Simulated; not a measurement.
Hf$_{2}$O$_{3}$ in space group P-4m2 (No. 115; Hf on 2g, O on 1a, O on 1b, O on 1d) at seven volumes, PBEsol (plane waves, PAW), shape and atoms relaxed at each. One row is withheld.

```json
[
 {"V (Å³/atom)": "11.340", "P (GPa)": "24.84"},
 {"V (Å³/atom)": "11.714", "P (GPa)": "15.22"},
 {"V (Å³/atom)": "12.088", "P (GPa)": "?"},
 {"V (Å³/atom)": "12.462", "P (GPa)": "0.00"},
 {"V (Å³/atom)": "12.836", "P (GPa)": "-5.98"},
 {"V (Å³/atom)": "13.209", "P (GPa)": "-11.08"},
 {"V (Å³/atom)": "13.583", "P (GPa)": "-15.42"}
]
```

**Question.** Fit the shown pressures and predict the withheld one.

**Answer.** Third-order Birch–Murnaghan: P = (3/2)B₀(x^(7/2) − x^(5/2))[1 + (3/4)(B′ − 4)(x − 1)] with x = (V₀/V)^(2/3). Least squares on the six rows gives V₀ = 12.462 Å³/atom, B₀ = 215.2 GPa, B′ = 4.27. At V = 12.088, x = 1.0205 and P = 7.00 GPa. The run itself gave 7.01 GPa.

The start of the workflow was typed in or built on a structure type; neither database checked (COD, Materials Project) lists it. Its standing as an ambient phase is unchecked. The PBEsol relaxation kept the symmetry of its start; whether a distortion lowers the energy is not shown. The run is not spin-polarised. Scalar-relativistic: spin–orbit coupling is off unless named, which matters more the heavier the elements.

Potentials: the earlier of the program's two PAW sets. The files were generated under PBE; for other functionals the program regenerates the frozen cores, and for LDA and PBEsol the local potential too.
